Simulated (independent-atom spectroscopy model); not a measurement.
Peak areas are calculated for a homogeneous solid (computed cross sections, dipole angular factors, TPP-2M paths, tabulated binding energies of the elements, no chemical shifts). The TPP-2M gap parameter is set to 0, which shortens the paths if the solid is an insulator. At this photon energy non-dipole terms are ignored and TPP-2M is extrapolated. Listed are full shells bound by more than 14 eV, with kinetic energy above 150 eV and area above 1 % of the strongest (a doublet is listed only if both partners pass the cuts on binding and kinetic energy, and then whole if its stronger partner passes 1 %); Auger lines and the 2s levels of N, O and F are left out, and shallow levels are bands in real solids. Conditions: photon energy 5414.7 eV, 54.7° between source and analyser; density 6.692 g/cm³.

Problem. Every element of the compound shows at least one peak. Which elements are present, and in what ratio?

```tsv
binding energy (eV)	relative intensity
42.2	1.7
58.3	4.9
63.7	2.8
74.1	2.4
97.0	3.8
368.3	9.5
374.0	6.8
532.0	8.5
573.0	28.1
574.1	8.7
583.8	4.6
603.8	15.5
696.0	15.7
719.0	17.5
3351.0	100.0
3524.0	52.0
3806.0	35.5
```

In this model the signal per atom, relative to the largest, is 0.157 for the peak at 696.0, 1.00 for the peak at 3351.0, 0.0426 for the peak at 532.0.

Solution. CrAgO₂. Assignments: 42.2 Cr 3p, 58.3 Ag 4p3/2, 63.7 Ag 4p1/2, 74.1 Cr 3s, 97.0 Ag 4s, 368.3 Ag 3d5/2, 374.0 Ag 3d3/2, 532.0 O 1s, 573.0 Ag 3p3/2, 574.1 Cr 2p3/2, 583.8 Cr 2p1/2, 603.8 Ag 3p1/2, 696.0 Cr 2s, 719.0 Ag 3s, 3351.0 Ag 2p3/2, 3524.0 Ag 2p1/2, 3806.0 Ag 2s. Intensity over signal per atom gives Cr 15.7/0.157 ≈ 100, Ag 100.0/1.00 ≈ 100, O 8.5/0.0426 ≈ 200, in the ratio 1 : 1 : 2.
